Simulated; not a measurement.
**Y2In: distorted cells**

The calculation used an electronic-structure code, DFT PBE, scalar-relativistic, plane waves, PAW.

Plane waves to 420 eV, a k mesh through Γ of 8×8×6 on the computed 6-atom cell and Gaussian smearing (0.10 eV); no spin polarisation.

Reference cell:

```xyz
6
Lattice="5.3700 0.0000 0.0000 -2.6850 4.6506 0.0000 0.0000 0.0000 6.7900" Properties=species:S:1:pos:R:3 pbc="T T T"
Y     0.0000    3.1004    5.0925
Y     2.6850    1.5502    1.6975
Y     0.0000    0.0000    0.0000
Y     0.0000    0.0000    3.3950
In    0.0000    3.1004    1.6975
In    2.6850    1.5502    5.0925
```

Each variant moves atoms of this cell by the vectors given, if any (Å), and then applies a symmetric strain (tensor components, Cartesian axes). The reference cell isn't relaxed at this level. Energies are per atom at zero smearing, counted from the lowest variant. Pressure is positive in compression.

1. strain (xx yy zz yz xz xy, %) -2.48 -2.21 -3.84 0.00 0.00 -0.24; moves: Y1 (-0.035, -0.097, 0.000); Y2 (0.102, -0.018, 0.000); Y3 (-0.051, 0.089, 0.000); Y4 (-0.051, 0.089, 0.000); In5 (0.093, 0.012, 0.000); In6 (-0.057, -0.074, 0.000)
2. strain (xx yy zz yz xz xy, %) -1.87 -1.77 -0.32 -0.25 0.44 0.09; moves: Y1 (-0.054, 0.031, 0.034); Y2 (-0.122, 0.070, -0.015); Y3 (0.139, -0.080, -0.077); Y4 (0.133, -0.077, 0.022); In5 (-0.104, 0.060, 0.158); In6 (0.007, -0.004, -0.123)
3. strain (xx yy zz yz xz xy, %) 7.89 -3.42 3.28 1.54 0.00 0.00; moves: Y1 (0.000, 0.030, -0.014); Y2 (0.000, -0.052, 0.004); Y3 (0.000, 0.021, 0.005); Y4 (0.000, -0.006, 0.011); In5 (0.000, 0.022, 0.007); In6 (0.000, -0.016, -0.012)

```json
{"result": "A", "ΔE (meV/atom)": "4.9", "P (GPa)": "3.75", "largest force (eV/Å)": "1.00"}
{"result": "B", "ΔE (meV/atom)": "0.0", "P (GPa)": "-2.44", "largest force (eV/Å)": "0.95"}
{"result": "C", "ΔE (meV/atom)": "7.5", "P (GPa)": "6.53", "largest force (eV/Å)": "0.73"}
```

Q: Which variant gave which result?

A: A is 2, B is 3, C is 1. The pressure falls as the cell grows: from the smallest volume to the largest the variants are 1, 2, 3.

Run times: 3 timed runs behind this (PBE single point; inputs of 6 atoms) took 79 s to 3.2 min of wall time each, on one thread (processor not recorded). The program was a development build.
